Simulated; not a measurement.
## Rb2LiNb2Te2O12: ⁹³Nb nuclear quadrupole resonance

Cell: a computed structure from the Materials Project (it need not be an observed phase), taken as it stands.

```yaml
crystal:
  lattice:
    - [7.45394, 0.00000, 0.00000]
    - [3.71354, 6.49660, 0.00000]
    - [3.63109, 2.22959, 6.18843]
  atoms:
    - { symbol: Rb, position: [0.32154, 0.87728, 0.41928] }
    - { symbol: Rb, position: [0.57373, 0.08429, 0.77231] }
    - { symbol: Li, position: [0.67938, 0.26827, 0.27420] }
    - { symbol: Nb, position: [0.04653, 0.49088, 0.47268] }
    - { symbol: Nb, position: [0.51239, 0.52121, 0.94781] }
    - { symbol: Te, position: [0.00162, 0.50294, 0.99346] }
    - { symbol: Te, position: [0.00154, 0.00235, 0.99016] }
    - { symbol: O, position: [0.93846, 0.81611, 0.91504] }
    - { symbol: O, position: [0.34649, 0.42208, 0.31444] }
    - { symbol: O, position: [0.32553, 0.82349, 0.92150] }
    - { symbol: O, position: [0.95297, 0.43521, 0.29645] }
    - { symbol: O, position: [0.95994, 0.81197, 0.30458] }
    - { symbol: O, position: [0.31206, 0.43860, 0.92574] }
    - { symbol: O, position: [0.05638, 0.18701, 0.08145] }
    - { symbol: O, position: [0.69682, 0.56403, 0.66950] }
    - { symbol: O, position: [0.68488, 0.18555, 0.06071] }
    - { symbol: O, position: [0.07050, 0.55740, 0.68929] }
    - { symbol: O, position: [0.06658, 0.18272, 0.67511] }
    - { symbol: O, position: [0.69373, 0.56108, 0.06201] }
```

Sites (sets of like atoms) are named by element and the number of their first atom in this list.

Method: Kohn–Sham DFT, PBE, plane waves and PAW, scalar-relativistic, 420 eV cutoff, Γ-centred 5×5×5 k-points, Fermi–Dirac smearing 0.05 eV.

⁹³Nb: I = 9/2, Q = -320.0 mb (year-2017 value). Static lattice, zero field.

Question: At which frequencies do the ⁹³Nb NQR lines lie?

Answer: For I = 9/2 and η = 0 the lines are |C_Q|/24 times 1, 2, 3 and 4; η shifts the lowest up most. At large η the states mix, and weaker lines appear at sums of the main ones; lines under 5 % of the strongest are left out.

```
site  atoms  V_zz (10²¹ V/m²)  C_Q (MHz)     η        line frequencies (MHz)
 Nb4      4             -3.42       26.4  0.65        2.17, 2.97, 3.02, 4.25
 Nb5      5             -3.78       29.3  0.92  2.86, 3.10, 4.20, 4.53, 5.96
```

The largest force is 0.6 eV/Å, so the atoms aren't at the calculated equilibrium and relaxing them would move these values. The run finds no gap above 0.1 eV (a metal, or nearly one), so the gradients can move by 10 % or more with the k-mesh. Without spin–orbit coupling (the program notes it for Nb) the gradients can shift by some per cent, and by up to a factor of two, as the program warns. Semilocal functionals can leave a metal where correlation in the d or f shell opens a gap in the real compound, and that would change the values at and beside Nb.

Time and hardware: the run behind this (19 atoms in its input) took 2.7 min of wall time on 2 threads of Arm Neoverse V2, with a peak memory of 1.5 GiB. The command was `dft run input.yaml --threads 2 --pin off --max-ram 5120MiB --backend cpu --events-out ev --progress --plain --runs-dir out`. The host was shared, so the time is rough. The program was a development build.
